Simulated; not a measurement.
The cell whose phonons are given is a generated cell of Ti2AlC: the first start was made by placing the elements on the sites of a structure type, and the end was not matched to a known phase here, so it may be hypothetical.

Phonons of a relaxed structure of Ti2AlC by density-functional perturbation theory (low response-accuracy setting, no LO–TO term) at Γ and zone-boundary points with q components 0 or ½ of the primitive reciprocal vectors. Level of theory: PBEsol (plane waves to 420 eV, PAW, scalar-relativistic). Γ-centred k-mesh 12×12×14, Fermi–Dirac smearing 0.05 eV. The values are rounded to 5 cm⁻¹; in metals and narrow-gap cells they move by 10 % and more with mesh and smearing.

```yaml
crystal:
  lattice:
    - [4.15387, 0.00000, 0.00000]
    - [0.00000, 4.15387, 0.00000]
    - [0.00000, 0.00000, 3.59592]
  atoms:
    - { symbol: Ti, position: [0.00000, 0.50000, 0.50000] }
    - { symbol: Ti, position: [0.50000, 0.00000, 0.50000] }
    - { symbol: Al, position: [0.50000, 0.50000, 0.00000] }
    - { symbol: C, position: [0.00000, 0.00000, 0.50000] }
```

Space group P4/mmm (No. 123), AFLOW prototype ABC2_tP4_123_d_a_f (as in CaCuO2).

```
q                                  wavenumbers (cm⁻¹; i marks imaginary)
-----------  -----------------------------------------------------------
Γ                    45i, 0 (×3), 190 (×2), 230, 340 (×2), 355, 530 (×2)
X (½, 0, 0)    85, 125, 135, 155, 220, 230, 235, 315, 320, 330, 510, 590
M (½, ½, 0)   170, 180 (×2), 210, 240 (×2), 280, 290, 300, 365, 580 (×2)
Z (0, 0, ½)  160i, 120 (×2), 145, 200, 250 (×2), 280 (×2), 310, 535 (×2)
```

Q: What do these wavenumbers say about the structure?

A: It is dynamically unstable: imaginary modes at Γ (45i cm⁻¹), Z (0, 0, ½) (160i cm⁻¹).

Q: The atoms are displaced along the most unstable mode at Z (0, 0, ½) (largest move 0.15 Å) and cell and atoms are relaxed. What results?

A: The pattern moves Ti by 0.33, Al by 0.00, C by 1.00 (largest amplitude of each element, relative to the largest of all) and lowers the symmetry to P4/mmm (No. 123) in a cell of 8 atoms. On relaxation it does not return to the parent structure: it stays in the doubled cell, with Ti still displaced along c. The space-group type is again P4/mmm (No. 123), but the repeat along c is twice as long; volume +0.2 %.

Q: The atoms are displaced along the most unstable mode at Γ (largest move 0.15 Å) and cell and atoms are relaxed. What results?

A: The pattern moves Ti by 1.00, Al by 0.00, C by 0.00 (largest amplitude of each element, relative to the largest of all) and lowers the symmetry to P-4m2 (No. 115) in a cell of 4 atoms. On relaxation it ends in P-4m2 (No. 115) at a tolerance of 0.01 Å, P4/mmm (No. 123) at 0.1 Å, which differs from the parent in cell or symmetry but not in energy within the accuracy of the k-meshes; volume 0.0 %.

The cell relaxed after the Γ displacement is described below; it is not the known Ti₂AlC, which is a hexagonal MAX phase. It has the tetragonal space group P-4m2 (No. 115), Pearson symbol tP4. Lattice parameters: a = b = 4.152 Å, c = 3.600 Å, α = β = γ = 90.00°. Ti on 2g is surrounded by 2 C at 2.077 Å and 4 Al at 2.715–2.781 Å and 4 Ti at 2.937 Å. Al on 1b is coordinated by 8 Ti at 2.715–2.781 Å. C on 1d is surrounded by 4 Ti at 2.077 Å (square planar). (Neighbours: up to the widest gap in distance over summed covalent radii, below 1.35, at either atom; cation-cation and far metal-metal contacts left out.)

No spin polarisation in the result.
